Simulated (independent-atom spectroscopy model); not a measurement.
# X-ray reflectivity of Hf / MoSe₂ / BaTiO₃ / SiC

Model calculation of the specular X-ray reflectivity by Parratt recursion with Névot-Croce roughness and Henke factors; no beam divergence or background; θ is the grazing angle of incidence, not 2θ. Photon energy 8047.8 eV; layers from the top.

```
 layer  density (g/cm³)  thickness (nm)  roughness of its top (nm)
    Hf            12.34            9.33                       0.68
 MoSe₂             6.31            14.4                       0.18
BaTiO₃             5.62            26.4                       0.23
   SiC             3.21       substrate                        0.8
```

```csv
θ (°),log₁₀ R
0.07,-0.01
0.09,-0.02
0.11,-0.02
0.13,-0.02
0.15,-0.03
0.17,-0.03
0.19,-0.04
0.21,-0.04
0.23,-0.05
0.25,-0.05
0.27,-0.06
0.29,-0.07
0.31,-0.08
0.33,-0.09
0.35,-0.12
0.37,-0.17
0.39,-0.23
0.41,-0.27
0.43,-0.34
0.45,-0.40
0.47,-0.49
0.49,-0.65
0.51,-0.81
0.53,-0.93
0.55,-1.14
0.57,-1.40
0.59,-1.55
0.61,-1.76
0.63,-2.21
0.65,-2.42
0.67,-2.22
0.69,-2.22
0.71,-2.15
0.73,-1.97
0.75,-1.91
0.77,-2.00
0.79,-2.08
0.81,-2.04
0.83,-2.04
0.85,-2.14
0.87,-2.26
0.89,-2.28
0.91,-2.31
0.93,-2.48
0.95,-2.76
0.97,-3.00
0.99,-3.13
1.01,-3.43
1.03,-3.98
1.05,-3.71
1.07,-3.46
1.09,-3.52
1.11,-3.55
1.13,-3.32
1.15,-3.16
1.17,-3.15
1.19,-3.15
1.21,-3.06
1.23,-2.98
1.25,-3.00
```

The reflectivity stays below one half from 0.43° on. Away from its ends the grid shows 4 minima deeper than 0.02 in log₁₀ R, and log₁₀ R is -3.0 at 1.25°.
